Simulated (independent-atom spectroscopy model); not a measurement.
X-ray reflectivity of Nb₂O₅ / HfN / Ta / Nb / SrTiO₃

Calculated: specular X-ray reflectivity by Parratt recursion with Névot-Croce roughness and Henke factors; no beam divergence or background; θ is the grazing angle of incidence, not 2θ. Photon energy 8047.8 eV; layers from the top.

```
 layer  density (g/cm³)  thickness (nm)  roughness of its top (nm)
 Nb₂O₅             4.36            5.47                       0.24
   HfN            11.83            37.1                       0.96
    Ta            14.86            55.9                       0.28
    Nb             8.51            4.64                       0.42
SrTiO₃             5.12       substrate                        0.6
```

(θ (°), log₁₀ R): (0.060, -0.01), (0.070, -0.01), (0.080, -0.01), (0.090, -0.01), (0.100, -0.01), (0.110, -0.01), (0.120, -0.02), (0.130, -0.02), (0.140, -0.02), (0.150, -0.02), (0.160, -0.02), (0.170, -0.02), (0.180, -0.03), (0.190, -0.03), (0.200, -0.03), (0.210, -0.03), (0.220, -0.03), (0.230, -0.04), (0.240, -0.04), (0.250, -0.04), (0.260, -0.04), (0.270, -0.05), (0.280, -0.05), (0.290, -0.06), (0.300, -0.06), (0.310, -0.07), (0.320, -0.07), (0.330, -0.08), (0.340, -0.09), (0.350, -0.10), (0.360, -0.11), (0.370, -0.13), (0.380, -0.15), (0.390, -0.17), (0.400, -0.21), (0.410, -0.26), (0.420, -0.33), (0.430, -0.47), (0.440, -0.68), (0.450, -0.85), (0.460, -1.05), (0.470, -1.58), (0.480, -1.65), (0.490, -1.43), (0.500, -1.52), (0.510, -1.83), (0.520, -2.39), (0.530, -3.04), (0.540, -2.61), (0.550, -2.20), (0.560, -2.00), (0.570, -1.99), (0.580, -2.04), (0.590, -2.16), (0.600, -2.48), (0.610, -2.73), (0.620, -2.52), (0.630, -2.32), (0.640, -2.12), (0.650, -1.99)

The reflectivity stays below one half from 0.42° on. Away from its ends the grid shows 3 minima deeper than 0.02 in log₁₀ R, and log₁₀ R is -2.0 at 0.65°.
